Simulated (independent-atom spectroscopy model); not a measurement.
# YIn₃: neutron scattering length density

Material: YIn₃, density 7.393 g/cm³ (from a cell in the Crystallography Open Database). Computed from tabulated neutron scattering lengths and cross sections; absorption goes as the wavelength, and magnetic scattering is left out. The compound holds a resonant absorber, so the scattering length and the 1/v rule are uncertain.

Wavelength 1.798 Å.

| Quantity | Value |
| --- | --- |
| Scattering length density | 2.05 × 10⁻⁶ Å⁻² |
| Absorption coefficient | 5.99 cm⁻¹ |
| Incoherent coefficient | 0.0182 cm⁻¹ |
| N × coherent cross section (no crystal structure) | 0.142 cm⁻¹ |
| 1/e length, absorption and incoherent | 1.67 mm |
| X-ray scattering length density at Cu Kα (rₑNΣf₁, Henke) | 53.9 × 10⁻⁶ Å⁻² |
